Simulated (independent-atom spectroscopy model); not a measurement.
Simulated ion backscattering from a thin film (Rutherford cross sections with L'Ecuyer screening, mean atomic weights, no energy loss or resonances); ideal resolution, and atoms about as light as the ion give no peak. Conditions: 2 MeV ⁴He ions, scattering angle 150°.

Question: Which composition gives this spectrum?

```csv
energy (keV),relative intensity
1751,100.0
1824,94.2
```

In this model the signal per atom, relative to the largest, is 0.531 for the peak at 1751, 1.00 for the peak at 1824.

A. DyCd₃
B. DyCd
C. Dy₂Cd
D. DyCd₂

Answer: D. Assignments: 1751 Cd, 1824 Dy. Intensity over signal per atom gives Cd 100.0/0.531 ≈ 190, Dy 94.2/1.00 ≈ 94, in the ratio 2 : 1.
